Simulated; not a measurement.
A sheet of HSi3 (diamond (111) sheet of 3 bilayers, P-3m1 in the vacuum cell, 8 atoms) under equal strain ε along x and y, atoms relaxed, plane-wave PAW PBE. Strained cells keep size and symmetry, so buckling is not allowed; words on stability below refer to the unstrained layer.

```json
[
 {"ε (%)": "-4", "tension xx (N/m)": "-9.38", "gap on the k-mesh (eV)": "0.96"},
 {"ε (%)": "-2", "tension xx (N/m)": "?", "gap on the k-mesh (eV)": "?"},
 {"ε (%)": "0", "tension xx (N/m)": "0.00", "gap on the k-mesh (eV)": "1.14"},
 {"ε (%)": "2", "tension xx (N/m)": "3.79", "gap on the k-mesh (eV)": "1.15"},
 {"ε (%)": "4", "tension xx (N/m)": "6.99", "gap on the k-mesh (eV)": "1.15"}
]
```

### Question
Fit the shown tensions and predict the withheld one.

### Answer
A parabola gives σ = 0.00 + 204.6ε + (-746)ε² N/m, whose slope estimates C11 + C12. At ε = -0.02 that is -4.39 N/m. The run itself gave -4.39 N/m.

### Question
Do the same for the gap, with a straight line.

### Answer
E_g = 1.09 + (2.46)ε eV gives 1.04 eV. The run gave 1.10 eV, so a line does not hold over the range.

The layer was typed in or built on a layer type; whether it exists free-standing was not checked. The cell was relaxed with PBE under the symmetry of its start; whether a distortion lowers the energy is not shown.

Potentials: the later of the program's two PAW sets.
